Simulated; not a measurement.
### Question
Si in space group Ia-3 (No. 206; Si on 16c) is relaxed with PBEsol in a plane-wave PAW code. What lattice parameters of the conventional cell result?

### Answer
a = 6.603 Å.

### Question
Give the free coordinates with the occupied sites.

### Answer
In one choice of origin and axes:

| atom | site | symmetry | x | y | z |
|---|---|---|---|---|---|
| Si | 16c | .3. | 0.1021 | 0.1021 | 0.1021 |

### Question
Is it a metal or does it have a gap at this level?

### Answer
No gap at this level.

The workflow started from an entry of the Crystallography Open Database (COD), which files this formula under 3 space groups. It is not the phase usual at ambient conditions (space group No. 227). The cell was relaxed with PBEsol under the symmetry of its start; of distortions, only those at the zone centre were tested.

Potentials: the later of the program's two PAW sets.
